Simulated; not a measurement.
AgPt:
Space group P4/mmm (No. 123); a = 2.747 Å, b = 2.747 Å, c = 4.169 Å, α = 90.00°, β = 90.00°, γ = 90.00°

| atom | site | symmetry | x | y | z |
|---|---|---|---|---|---|
| Ag | 1a | 4/mmm | 0.0000 | 0.0000 | 0.0000 |
| Pt | 1d | 4/mmm | 0.5000 | 0.5000 | 0.5000 |

Relaxed at zero pressure with PBEsol in a plane-wave PAW code.

Problem. The volume is raised by 6 % and shape and atoms relax at that volume. What pressure results, and how do the axes share the change?

Solution. -9.3 GPa; a 1.6 %, b 1.6 %, c 2.7 %; the energy rises by 29 meV/atom.

Problem. Give the new structure.

Solution. 
Space group P4/mmm (No. 123); a = b = 2.791 Å, c = 4.281 Å, α = β = γ = 90.00°

```csv
atom,site,symmetry,x,y,z
Ag,1a,4/mmm,0.0000,0.0000,0.0000
Pt,1d,4/mmm,0.5000,0.5000,0.5000
```

The phase is kept; no other phase was compared at this pressure.

The start of the workflow was typed in or built on a structure type; neither database checked (COD, Materials Project) lists it. Its standing as an ambient phase is unchecked. The cell was relaxed with PBEsol under the symmetry of its start; its stability against distortions is not shown here. No spin polarisation was allowed. Axis ratios of metals converge slowly with the k-mesh, so a and c are less sure than the volume. Spin–orbit coupling is left out wherever it is not named.

Potentials: the earlier of the program's two PAW sets. The files were generated under PBE; for other functionals the program regenerates the frozen cores, and for LDA and PBEsol the local potential too.
